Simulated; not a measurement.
Input:

Ga₂NiO₄:
```yaml
crystal:
  lattice:
    - [-2.89100, 2.95271, 4.12430]
    - [2.89100, -2.95271, 4.12430]
    - [2.89100, 2.95271, -4.12430]
  atoms:
    - { symbol: Ga, position: [0.61749, 0.86749, 0.75000] }
    - { symbol: Ga, position: [0.38251, 0.13251, 0.25000] }
    - { symbol: Ga, position: [0.00000, 0.50000, 0.50000] }
    - { symbol: Ga, position: [0.50000, 0.50000, 0.00000] }
    - { symbol: Ni, position: [0.00000, 0.50000, 0.00000] }
    - { symbol: Ni, position: [0.00000, 0.00000, 0.50000] }
    - { symbol: O, position: [0.76998, 0.26285, 0.50713] }
    - { symbol: O, position: [0.23002, 0.73715, 0.49287] }
    - { symbol: O, position: [0.25572, 0.26285, 0.99287] }
    - { symbol: O, position: [0.74428, 0.73715, 0.00713] }
    - { symbol: O, position: [0.24904, 0.73420, 0.98516] }
    - { symbol: O, position: [0.75096, 0.26580, 0.01484] }
    - { symbol: O, position: [0.24904, 0.26388, 0.51484] }
    - { symbol: O, position: [0.75096, 0.73612, 0.48516] }
```
The run is spin-polarised.

This is the r²SCAN-relaxed structure.

### Question
All from DFT-r²SCAN with PAW potentials, unless another level is named. Give the magnetic order.

### Answer
ferromagnetic.

Space group Imma. The first step of the workflow began from a Materials Project structure, measured or hypothetical; the Crystallography Open Database copy checked does not list it. With Ga and Ni taken as one species the cell has the higher symmetry Fd-3m, so it may be an ordered model of a mixed-site phase. Its standing as an ambient phase is unchecked. Symmetry was held in the r²SCAN relaxation; whether a distortion lowers the energy is not shown. Magnetic state: ferromagnetic, chosen from 2 collinear starts compared on coarse meshes (ties went to the first, and starts can fall back to one state), not a proven ground state. Other orbital occupations within this spin state were not tried. No Hubbard U is applied.

Potentials: the later of the program's two PAW sets.
